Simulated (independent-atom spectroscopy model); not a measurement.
**X-ray reflectivity of Ga₂O₃ / Al₂O₃**

Model calculation of the specular X-ray reflectivity by Parratt recursion with Névot-Croce roughness and Henke factors; no beam divergence or background; θ is the grazing angle of incidence, not 2θ. Photon energy 17479.3 eV; layers from the top.

```
layer  density (g/cm³)  thickness (nm)  roughness of its top (nm)
Ga₂O₃             5.09               3                       0.97
Al₂O₃             3.95       substrate                       0.64
```

| θ (°) | log₁₀ R |
| --- | --- |
| 0.1 | -0.02 |
| 0.15 | -0.90 |
| 0.2 | -1.65 |
| 0.25 | -2.13 |
| 0.3 | -2.53 |
| 0.35 | -2.90 |
| 0.4 | -3.28 |
| 0.45 | -3.68 |
| 0.5 | -4.11 |
| 0.55 | -4.58 |
| 0.6 | -5.13 |
| 0.65 | -5.80 |
| 0.7 | -6.61 |
| 0.75 | -6.97 |
| 0.8 | -6.83 |
| 0.85 | -6.82 |
| 0.9 | -6.95 |
| 0.95 | -7.15 |
| 1 | -7.41 |
| 1.05 | -7.72 |
| 1.1 | -8.06 |
| 1.15 | -8.42 |
| 1.2 | -8.77 |

The reflectivity stays below one half from 0.15° on. Away from its ends the grid shows 1 minimum deeper than 0.02 in log₁₀ R, and log₁₀ R is -8.8 at 1.2°.
